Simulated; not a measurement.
**Settings compared: MgGaP**

The command:

```bash
dft run input.yaml --threads 1 --pin off --max-ram 2560MiB --backend cpu --events-out ev --progress --plain --runs-dir out
```

Input:

```yaml
crystal:
  lattice:
    - [3.447872, 5.971886, 0.0]
    - [-3.447872, 5.971886, 0.0]
    - [0.0, 0.0, 4.166579]
  atoms:
    - { symbol: Ga, position: [0.0, 0.0, 0.0] }
    - { symbol: Ga, position: [0.3333, 0.3334, 0.5] }
    - { symbol: Ga, position: [0.6667, 0.6666, 0.5] }
    - { symbol: Mg, position: [0.7572, 0.2428, 0.5] }
    - { symbol: Mg, position: [0.2428, 0.0, 0.5] }
    - { symbol: Mg, position: [0.0, 0.7572, 0.5] }
    - { symbol: P, position: [0.4224, 0.5776, 0.0] }
    - { symbol: P, position: [0.5776, 0.0, 0.0] }
    - { symbol: P, position: [0.0, 0.4224, 0.0] }
  symmetry: { tolerance: 0.0003 }
kpoints:
  mp_grid: { grid: [3, 3, 4], shift: [0, 0, 0] }
magnetization:
  spin_polarized: false
scf:
  occupations: { method: fermi_dirac, width: 0.0258 }
hamiltonian:
  pseudopotentials: { kind: paw }
  xc: pbe
basis:
  ecutwfc: 420
output:
  forces: true
  stress: true
  eigenvalues: true
```

Origin of the cell: a known structure type with other elements, at an estimated volume, so it need not be a known compound.

Output of this run (shortened):

```
Warning: the atoms were moved onto the symmetric positions of the space group found under crystal.symmetry.tolerance 3.0e-4 (fractional; no operation is sought that the atoms, as they stand i […]
Pseudopotentials: kind: paw
Pseudopotential: Ga, paw, valence charge 13, recommended cutoff 420 eV (normal), Ga.paw
Pseudopotential: Mg, paw, valence charge 10, recommended cutoff 420 eV (normal), Mg.paw
Pseudopotential: P, paw, valence charge 5, recommended cutoff 420 eV (normal), P.paw
Functional definition: PBE
  exchange = pbe_x(kappa = kappa, mu = beta*pi^2/3)
  correlation = pbe_c(beta = beta)
Crystal: 9 atoms, lattice volume = 171.582 Å³
Basis set: ecut = 420 eV, 3361 PW (Γ), exchange–correlation on 96×96×60 points (8 copies of the dense FFT grid, shifted against one another)
Bands: 51, of which v1, the nominal top of the filled ones, is band 42 counted from 1 (41 counted from 0)
Symmetry: 12 space group operations
[… 8 lines left out …]
Initial density: superposition of atomic densities (neutral atoms: chi_scale 0, normalization atom), corrected by the library's trained network
Functional: x = pbe(κ = 0.804, μ = 0.219515), c = pbe(β = 0.066725)
SCF iter   1: F=—  HF=-19385.567819 eV  Δρ=4.05e-3  dr2=6.66e-2  defer=1
SCF iter   2: F=—  HF=-19385.553535 eV  Δρ=2.25e-3  dr2=1.70e-2  defer=17
SCF iter   3: F=—  HF=-19385.549415 eV  Δρ=6.32e-4  dr2=5.57e-4  defer=8
SCF iter   4: F=—  HF=-19385.548996 eV  Δρ=1.83e-4  dr2=6.23e-5  defer=8
SCF iter   5: F=—  HF=-19385.548953 eV  Δρ=6.64e-5  dr2=6.86e-6  defer=8
SCF iter   6: F=—  HF=-19385.548955 eV  Δρ=1.10e-5  dr2=1.75e-7  defer=8
SCF iter   7: F=-19385.548955 eV  HF=-19385.548955 eV  Δρ=7.23e-6  dr2=5.55e-8
SCF 1 converged in 7 iterations: F = -19385.548955 eV  dr2 = 5.55e-8
SCF converged after 7 iterations
Free energy (F): -19385.548955 eV
Harris-Foulkes:  -19385.548955 eV  (|F-HF|=1.17e-7)
Internal energy: -19385.539170 eV  (E = F + TS)
E sigma→0 (E₀):  -19385.544063 eV
Entropy (-TS):   -0.009785 eV (-1.087 meV/atom)
Fermi energy:    7.914986 eV
--- Per-component energies (eV) ---
  E_band       = -1150.533708
  E_kinetic    = 772.055613
  E_local      = -11210.130485  (includes V_loc(G=0)·N_el)
  E_nonlocal   = 1652.439908
  E_hartree    = 4709.473563
  E_xc         = -475.661264
  E_vxc        = -464.043048  (∫ρ·V_xc dr)
  E_paw        = -8539.413611  (= ΣΔE_a)
  E_vpaw       = -1319.823288  (= ΣTr[D̂ρ^β])
  E_aug_tail   = -0.000312  (compensation charges beyond the density's cutoff)
  E_ewald      = -6294.302583
  E_smearing   = -0.009785  (= −TS)
  Σ components = -19385.548955   (vs F -19385.548955, Δ=0.00e0)
--- Forces (eV/Å), atoms counted from 1 ---
  atom   1  Ga     0.000000     0.000000     0.000000
  atom   2  Ga    -0.000000    -0.000000     0.000000
  atom   3  Ga    -0.000000    -0.000000     0.000000
  atom   4  Mg    -1.011561     0.000000     0.000000
  atom   5  Mg     0.505781     0.876038     0.000000
  atom   6  Mg     0.505781    -0.876038     0.000000
  atom   7  P     -0.778802     0.000000     0.000000
  atom   8  P      0.389401     0.674462     0.000000
  atom   9  P      0.389401    -0.674462     0.000000
  max |Σ_I F_I| component: 7.22e-16 eV/Å
--- Stress (GPa, compression-positive) ---
        1.578005       0.000000       0.000000
        0.000000       1.578005       0.000000
        0.000000       0.000000      -6.755603
  P = ⅓ Tr σ = -1.1999 GPa (-11.999 kbar)
```

The same input was run again with these changes:

1. `scf.lower_state_search` default → light; `hamiltonian.xc` pbe → pbesol
2. `scf.n_extra_bands` default → 16
3. `hamiltonian.xc` pbe → rpbe
4. `kpoints.mp_grid.grid` [3, 3, 4] → [3, 2, 5]; `scf.max_iter` default → 80

```csv
run,end,SCF iterations,P (GPa),max force component (eV/Å),moment (μB),ΔE(σ→0) (meV/atom)
base,converged,7,-1.20,1.012,–,0
1,converged,8,-3.60,1.015,–,–
2,converged,7,-1.20,1.012,–,0.00
3,converged,8,0.50,1.038,–,–
4,converged,8,-1.04,0.839,–,1.13
```

Energies are compared only where functional, datasets, charge and starting cell are the same.

Not properties of the system: run 4 (a mesh that breaks the symmetry).

Caveats of the base run: the k mesh is coarse if the cell is a metal.

Run 3: forces of this functional can be a tenth off on datasets made under PBE.
Run 4: the k mesh keeps only part of the crystal's symmetry.

The base run took 6.1 s on 1 thread of Arm Neoverse V2, with other jobs on the host, peak memory 0.38 GiB, from the program's own first density.
